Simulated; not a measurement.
Bi2W (C2/m), relaxed and computed with several functionals (plane waves, PAW).

| functional | a (Å) | c (Å) | V (Å³/atom) | ΔH_f (eV/atom) |
|---|---|---|---|---|
| PBEsol | 10.749 | 8.268 | 23.83 | 0.59 |
| PBE | 11.080 | 8.420 | 25.12 | 0.64 |
| r²SCAN | … | … | … | … |

### Question
What belongs in the gaps?

### Answer

- r²SCAN, a (Å): 10.820
- r²SCAN, c (Å): 8.333
- r²SCAN, V (Å³/atom): 24.55
- r²SCAN, ΔH_f (eV/atom): 0.69

Typed or built starts, not in the databases checked: Bi2W, C2/m (W on 4i, Bi on 4i, Bi on 4i). All cells were relaxed under the symmetry of their starts (and spin orders); stability against distortions was not tested throughout. Named crystals with no word on spin ran without spin polarisation. Spin–orbit coupling is left out wherever it is not named.

Potentials: the earlier of the program's two PAW sets. The files were generated under PBE; for other functionals the program regenerates the frozen cores, and for LDA and PBEsol the local potential too.

The program is a plane-wave DFT code.

Formation energies count from the lowest solids of the elements computed at the same level, not from gases.
